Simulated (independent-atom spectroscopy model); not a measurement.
k-ratios are calculated against notional pure-element standards by Monte Carlo with 8000 tracks; absorption is included, secondary fluorescence is not, and H to Be give no line.

Problem. At 25 keV and take-off angle 40° a compound of density 5.508 g/cm³ gives the k-ratios Zn Kα 0.0951, Ga Kα 0.199, Te Lα 0.680. It holds only these elements. What is its simplest formula?

Solution. The composition follows by iterating the matrix correction: ZnGa₂Te₄, with mass fractions Zn 9.1 %, Ga 19.5 %, Te 71.4 %. The matrix corrections, mass fraction over k-ratio, are Zn 0.96, Ga 0.98, Te 1.05; the escaping fractions of the generated X-rays are Zn 0.92, Ga 0.93, Te 0.79.

Run: 0.84 s of CPU time on 1 thread of Intel(R) Xeon(R) Processor @ 2.60GHz (shared host), peak memory 0.87 GiB. The time includes the standards where they had not yet been cached.
